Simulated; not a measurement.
Input:

Input:
```yaml
crystal:
  lattice:
    - [-1.7015886493, 1.7015886493, 7.6374232291]
    - [1.7015886493, -1.7015886493, 7.6374232291]
    - [1.7015886493, 1.7015886493, -7.6374232291]
  atoms:
    - { symbol: Nb, position: [0.0, 0.0, 0.0] }
    - { symbol: Nb, position: [0.4000051243, 0.4000051243, 0.0] }
    - { symbol: Nb, position: [0.5999948757, 0.5999948757, 0.0] }
    - { symbol: Au, position: [0.1994782247, 0.1994782247, 0.0] }
    - { symbol: Au, position: [0.8005217753, 0.8005217753, 0.0] }
kpoints:
  mp_grid: { grid: [17, 17, 17] }
hamiltonian:
  xc: r2scan
  pseudopotentials: { kind: paw }
scf:
  occupations: { method: gaussian, width: 0.1 }
relax:
  f_tol: 0.01
  max_steps: 60
  cell: { stress_tol: 0.015 }
output: { eigenvalues: true }
```

Output (shortened):

```
basis.fft_grid_basis auto: the FFT boxes are laid along the combinations [[1, 0, 1], [0, 1, 1], [0, 0, 1]] of the cell's own vectors, 3.403, 3.403 and 8.008 Å …
Pseudopotential: Nb, paw, valence charge 13
Pseudopotential: Au, paw, valence charge 19
Functional definition: r2SCAN
Crystal: 5 atoms, lattice volume = 88.454 Å³
Basis set: ecut = 500 eV, 2215 PW (Γ), FFT grids on a1+a3, a2+a3, a3, exchange–correlation on 100×100×240 points (64 copies of the dense FFT grid, shifted against one another)
Bands: 47, of which v1, the nominal top of the filled ones, is band 39 counted from 1 (38 counted from 0)
Symmetry: 16 space group operations
Space group: I4/mmm (ITA 139), of the structure as read, at distance tolerance 4.5e-5 Å
k-points: 405 of 4913
SCF 1 converged in 8 iterations: F = -40018.875166 eV  dr2 = 5.97e-8
relax step   1: F+E_penalty+E_count = -40018.87516600 eV  Δ(F+E_penalty+E_count) = +0.000e0 eV  max|allowed force component| = 5.208e-2 eV/Å  Δτ_max = 0.0000 Å  P = -0.021 GPa  Ω = 88.454 Å³  (8 SCF iters, dr2 threshold 1.00e-7 eV, accepted)
Crystal: 5 atoms, lattice volume = 88.413 Å³
Basis set: ecut = 500 eV, 2231 PW (Γ), FFT grids on a1+a3, a2+a3, a3, exchange–correlation on 100×100×240 points (64 copies of the dense FFT grid, shifted against one another)
SCF 2 converged in 7 iterations: F = -40018.873489 eV  dr2 = 3.82e-8
relax step   2: F+E_penalty+E_count = -40018.87348921 eV  Δ(F+E_penalty+E_count) = +1.677e-3 eV  max|allowed force component| = 1.582e-1 eV/Å  Δτ_max = 0.0136 Å  P = +0.061 GPa  Ω = 88.413 Å³  energy of the carried Pulay correction = +2.412e-5 eV  (7 SCF …
Crystal: 5 atoms, lattice volume = 88.482 Å³
SCF 3 converged in 10 iterations: F = -40018.875386 eV  dr2 = 3.44e-12
relax step   3: F+E_penalty+E_count = -40018.87538623 eV  Δ(F+E_penalty+E_count) = -2.202e-4 eV  max|allowed force component| = 1.020e-2 eV/Å  Δτ_max = 0.0031 Å  P = -0.068 GPa  Ω = 88.482 Å³  energy of the carried Pulay correction = -1.674e-5 eV  (10 SCF iters, accepted)
Crystal: 5 atoms, lattice volume = 88.429 Å³
SCF 4 converged in 6 iterations: F = -40018.875431 eV  dr2 = 1.56e-8
relax step   4: F+E_penalty+E_count = -40018.87543052 eV  Δ(F+E_penalty+E_count) = -4.429e-5 eV  max|allowed force component| = 4.684e-3 eV/Å  Δτ_max = 0.0013 Å  P = +0.033 GPa  Ω = 88.429 Å³  energy of the carried Pulay correction = +1.447e-5 eV  (6 SCF …
Crystal: 5 atoms, lattice volume = 88.446 Å³
SCF 5 converged in 6 iterations: F = -40018.875426 eV  dr2 = 2.01e-9
relax step   5: F+E_penalty+E_count = -40018.87542597 eV  Δ(F+E_penalty+E_count) = +4.554e-6 eV  max|allowed force component| = 7.536e-5 eV/Å  Δτ_max = 0.0004 Å  P =  0.000 GPa  Ω = 88.446 Å³  energy of the carried Pulay correction = +4.244e-6 eV  (6 SCF …
Crystal: 5 atoms, lattice volume = 88.446 Å³
SCF 6 converged in 7 iterations: F = -40018.875425 eV  dr2 = 2.77e-12
relax step   6: F+E_penalty+E_count = -40018.87542481 eV  Δ(F+E_penalty+E_count) = +1.164e-6 eV  max|allowed force component| = 6.033e-5 eV/Å  Δτ_max = 0.0000 Å  P =  0.000 GPa  Ω = 88.446 Å³  stress off target by 3.20e-3 GPa  SCF on the basis re-selected at …
SCF converged after 7 iterations
Free energy (F): -40018.875425 eV
Harris-Foulkes:  -40018.875425 eV  (|F-HF|=7.28e-12)
Internal energy: -40018.859572 eV  (E = F + TS)
E sigma→0 (E₀):  -40018.867498 eV
Entropy (-TS):   -0.015853 eV (-3.171 meV/atom)
Fermi energy:    19.133005 eV
--- Per-component energies (eV) ---
  E_band       = -731.016883
  E_kinetic    = 2389.332473
  E_local      = -6181.576725  (includes V_loc(G=0)·N_el)
  E_nonlocal   = 502.707254
  E_hartree    = 2434.163192
  E_xc         = -947.076506
  E_vxc        = -1326.821610  (∫ρ·V_xc dr)
  E_paw        = -28729.221739  (= ΣΔE_a)
  E_vpaw       = -1069.997092  (= ΣTr[D̂ρ^β])
  E_aug_tail   = 0.001423  (compensation charges beyond the density's cutoff)
  E_vtau       = 87.011075  (kinetic-family band-sum trace: ∫τ·v_τ [+ j·A + Jᵃ·Aᵃ] dr)
  E_ewald      = -9486.259005
  E_core_change = -0.929940  (= ΣΔE_core)
  E_smearing   = -0.015853  (= −TS)
  E_closure    = 0.000000  (closes the sum)
  Σ components = -40018.875425   (vs F -40018.875425, Δ=0.00e0)
--- Forces (eV/Å), atoms counted from 1 ---
  atom   1  Nb     0.00000000     0.00000000     0.00000000
  atom   2  Nb     0.00000000     0.00000000     0.00006033
  atom   3  Nb     0.00000000     0.00000000    -0.00006033
  atom   4  Au     0.00000000     0.00000000    -0.00005350
  atom   5  Au     0.00000000     0.00000000     0.00005350
  max |Σ_I F_I| component: 3.47e-18 eV/Å
--- Stress (GPa, compression-positive) ---
       -0.001784       0.000000       0.000000
        0.000000      -0.001784       0.000000
        0.000000       0.000000       0.003201
  P = ⅓ Tr σ = -0.0001 GPa (-0.001 kbar)
--- Band table (eV; the first three rows and the last of 405) ---
  k-point 0: bands = ["-89.2358", "-89.2257", "-40.1288", "-40.0700", "-40.0700", "-40.0685", "-39.9887", "-39.9887", "-37.7355", "-37.6764", "-36.8704", "-13.2022", "-13.1125", "-13.1125", "-13.0497", "-12.9339", "-12.9339", "-12.2754", "-12.0165", …
  k-point 1: bands = ["-89.2356", "-89.2259", "-40.1286", "-40.0813", "-40.0709", "-40.0555", "-39.9915", "-39.9888", "-37.7325", "-37.6754", "-36.8716", "-13.2276", "-13.1226", "-13.0824", "-13.0629", "-12.9401", "-12.9391", "-12.2596", "-12.0333", …
  k-point 2: bands = ["-89.2351", "-89.2263", "-40.1280", "-40.0905", "-40.0734", "-40.0414", "-39.9995", "-39.9891", "-37.7242", "-37.6727", "-36.8745", "-13.2622", "-13.1516", "-13.1010", "-13.0400", "-12.9577", "-12.9432", "-12.2254", "-12.0751", …
  k-point 404: bands = ["-89.2357", "-89.2258", "-40.1286", "-40.0788", "-40.0693", "-40.0602", "-39.9895", "-39.9894", "-37.7320", "-37.6778", "-36.8711", "-13.2139", "-13.1072", "-13.1033", "-13.0582", "-12.9416", "-12.9338", "-12.2696", "-12.0220", …
--- Relaxed structure (5 steps of the walk, 4 accepted, 1 SCFs on fresh bases) ---
  F+E_penalty+E_count = -40018.87542481 eV   max|allowed force component| = 6.033e-5 eV/Å   (the final SCF, on the basis selected at the relaxed cell)
  cell:  # Å, volume = 88.4465 Å³
    - [-1.700931808543957, 1.700931808543957, 7.642697947385279]
    - [1.700931808543957, -1.700931808543957, 7.642697947385279]
    - [1.700931808543957, 1.700931808543957, -7.642697947385279]
  atoms:
    - { symbol: Nb, position: [0.0, 0.0, 0.0] }
    - { symbol: Nb, position: [0.39980124281010115, 0.39980124281010115, 0.0] }
    - { symbol: Nb, position: [0.6001987571898988, 0.6001987571898988, 0.0] }
    - { symbol: Au, position: [0.19935086187435466, 0.19935086187435466, 0.0] }
    - { symbol: Au, position: [0.8006491381256453, 0.8006491381256453, 0.0] }
```

Cost: around 15 core-minutes (rough) on shared cores.

The first step of the workflow began from a Materials Project structure, measured or hypothetical; the Crystallography Open Database files this formula in space group No. 139, but the cells were not matched. Its standing as an ambient phase is unchecked. The cell was relaxed with r²SCAN under the symmetry of its start; whether a distortion lowers the energy is not shown. No spin polarisation was allowed. Spin–orbit coupling is left out wherever it is not named.

Potentials: the later of the program's two PAW sets.

The program is a plane-wave DFT code.
